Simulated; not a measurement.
# Ti: Zr on the Ti sites

Method: DFT PBE, scalar-relativistic, plane waves, PAW. Settings: 420 eV cutoff, 10×10×10 k-mesh, Gaussian smearing of 0.10 eV, no spin polarisation.

Reference structure (relaxed):

```yaml
crystal:
  lattice:
    - [0.00000, -3.25551, 3.25551]
    - [3.25551, -3.25551, 0.00000]
    - [3.25551, 0.00000, 3.25551]
  atoms:
    - { symbol: Ti, position: [0.00000, 0.00000, 0.00000] }
    - { symbol: Ti, position: [0.25000, 0.25000, 0.25000] }
    - { symbol: Ti, position: [0.50000, 0.50000, 0.50000] }
    - { symbol: Ti, position: [0.75000, 0.75000, 0.75000] }
```

Zr takes some of the 4 Ti sites (atoms counted from 1 in the order above); cell and atoms are relaxed within the symmetry of each ordered start. In these cells symmetry holds every atom in place, which can leave the energies too high. The mixing energy is per mixed site over the two end members in this structure and cell, which needn't be the stable phases, so a gain doesn't show that the mixture is stable. These are small ordered cells, not random alloys.

```
x(Zr) sites with Zr  ΔH_mix (meV/site) V (Å³/atom) excess V (%) space group
0.000           none                0.0        17.25          0.00  Im-3m (229)
0.250              3               29.2        18.64         -0.05  Fm-3m (225)
0.500            1 3               17.3        20.02         -0.14  Pm-3m (221)
0.500            3 4               51.7        20.09          0.23  Fd-3m (227)
0.750          1 2 4               30.1        21.46          0.08  Fm-3m (225)
1.000            all                0.0        22.84          0.00  Im-3m (229)
```

Cost: 6 runs of about 2.2 core-minutes in all, on Arm Neoverse V2 (shared hosts).